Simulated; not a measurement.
Given:

RbFeF$_{4}$:
```yaml
crystal:
  lattice:
    - [3.89770, 0.00000, 0.00000]
    - [0.00000, 3.89770, 0.00000]
    - [0.00000, 0.00000, 6.41189]
  atoms:
    - { symbol: Rb, position: [0.00000, 0.00000, 0.00000] }
    - { symbol: Fe, position: [0.50000, 0.50000, 0.50000] }
    - { symbol: F, position: [0.50000, 0.50000, 0.79431] }
    - { symbol: F, position: [0.50000, 0.50000, 0.20569] }
    - { symbol: F, position: [0.50000, 0.00000, 0.50000] }
    - { symbol: F, position: [0.00000, 0.50000, 0.50000] }
```

This is the r²SCAN-relaxed structure. The run started spin-polarised and ended ferromagnetic, with final moments of 4.2 μB on Fe and 0.2 μB on each F.

Task: All from the unnamed program at the r²SCAN level (PAW), unless another level is named. Predict the hole effective mass.

Result: 0.81, 2.4, 2.4 mₑ (principal values).

Task: Predict the smallest direct gap on the standard path.

Result: 1.85 eV.

Task: Give the valence-band maximum.

Result: at A, in the majority-spin channel.

Task: Next, the conduction-band minimum?

Result: at Γ, in the minority-spin channel; the band is almost flat from Γ towards Z.

Space group P4/mmm. The first step of the workflow began from a Materials Project structure, measured or hypothetical; the Crystallography Open Database copy checked does not list it. COD files the formula under space group No. 57, so this cell is another polymorph or a model. Whether it is the stable phase at ambient conditions was not checked. Symmetry was held in the r²SCAN relaxation; its stability against distortions is not shown here. The final state is ferromagnetic, the only order run, not a proven ground state. The cell computed holds one magnetic atom, so no antiferromagnetic order was within reach. Other orbital occupations within this spin state were not tried. No Hubbard U is applied. Scalar-relativistic: spin–orbit coupling is off unless named, which matters more the heavier the elements.

Potentials: the later of the program's two PAW sets.
